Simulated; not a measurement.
Frozen-phonon scan for NaNbO3 (cubic perovskite)

NaNbO3 (cubic perovskite)

```xyz
10
Lattice="7.8885 0.0000 0.0000 3.9443 3.9443 0.0000 3.9443 0.0000 3.9443" Properties=species:S:1:pos:R:3 pbc="T T T"
Na     0.0000     0.0000     0.0000
Na     3.9443     0.0000     0.0000
Nb     9.8606     1.9721     1.9721
Nb     5.9164     1.9721     1.9721
O      7.8885     1.9721     1.9721
O     11.8328     1.9721     1.9721
O      9.8606     1.9721     0.0000
O      5.9164     1.9721     0.0000
O      9.8606     0.0000     1.9721
O      5.9164     0.0000     1.9721
```

The atoms are displaced by Q × the pattern below (from a DFPT mode at R = (0.5, 0.5, 0.5), largest move 1; Q in Å), at fixed cell. It is one choice among 3 degenerate patterns. (q is in reciprocal vectors of the primitive cell; the cell shown is doubled to hold the pattern.)

```tsv
atom	x	y	z
O7	0.000	1.000	0.000
O8	0.000	-1.000	0.000
O9	0.000	0.000	-1.000
O10	0.000	0.000	1.000
```

Atoms not listed stay in place.

These are PBEsol (plane waves to 420 eV, PAW, scalar-relativistic) values and carry that method's errors. k mesh 8×8×8 (Γ-centred), Fermi-Dirac smearing 0.05 eV. The energy includes the smearing's −TS. Stress and pressure are positive under compression. NaNbO3 is run without spin polarisation. NaNbO3 was relaxed with its symmetry unable to fall. This is a high-temperature form of NaNbO3. The zero of ΔE is the undisplaced structure.

```
Q (Å)   ΔE (meV/cell)  −dE/dQ from forces (eV/Å)  P (GPa)
------  -------------  -------------------------  -------
-0.660            805                      6.442    -12.1
-0.550            267                      3.496     -9.6
-0.440              4                      1.434     -6.8
-0.330            -78                      0.179     -4.1
-0.220            -62                     -0.357     -1.9
-0.110            -20                     -0.334     -0.5
0.000               0                      0.000      0.0
0.110             -20                      0.334     -0.5
0.220             -62                      0.357     -1.9
0.330             -78                     -0.179     -4.1
0.440               4                     -1.434     -6.8
0.550             267                     -3.496     -9.6
0.660             805                     -6.442    -12.1
```

What the scan shows:

The energy at Q = 0.660 Å comes out as 805 meV/cell and the position of the deepest minimum (fit) comes out as 0.31 Å from zero. The depth of the well (fit) comes out as 80 meV/cell, cell held fixed. Space group of the distorted cell: I4/mcm (No. 140), lowered from Pm-3m. Symmetry of the curve: even: the same for both signs. Shape of the curve: a double well: the undisplaced structure is a maximum between two minima.

(For displaced atoms, the force is minus the slope of the energy, and its curvature is a force constant, which sets phonon frequencies.)
